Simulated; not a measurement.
A starting guess for AgAu:

```
CELL_PARAMETERS angstrom
      2.93850     0.00000     0.00000
      0.00000     2.93850     0.00000
      0.00000     0.00000     3.85153
ATOMIC_POSITIONS crystal
  Ag 0.50000 0.50000 0.50000
  Au 0.00000 0.00000 0.00000
```

**Question.** What pressure does DFT-PBEsol with PAW potentials find here?

**Answer.** 1.6 GPa.

**Question.** Cell and atoms are relaxed under the start's symmetry. What changes?

**Answer.** The volume grows by 0.9 % and the energy changes by -16 meV/atom; space group P4/mmm. Structure at the end of this first relaxation, on a coarse k-mesh:
```
CELL_PARAMETERS angstrom
      2.85190     0.00000     0.00000
      0.00000     2.85190     0.00000
      0.00000     0.00000     4.12622
ATOMIC_POSITIONS crystal
  Ag 0.50000 0.50000 0.50000
  Au 0.00000 0.00000 0.00000
```

The start of the workflow was typed in or built on a structure type; neither database checked (COD, Materials Project) lists it. Its standing as an ambient phase is unchecked. The PBEsol relaxation kept the symmetry of its start; its stability against distortions is not shown here. No spin polarisation was allowed. Scalar-relativistic: spin–orbit coupling is off unless named, which matters more the heavier the elements.

Potentials: the earlier of the program's two PAW sets. The files were generated under PBE; for other functionals the program regenerates the frozen cores, and for LDA and PBEsol the local potential too.
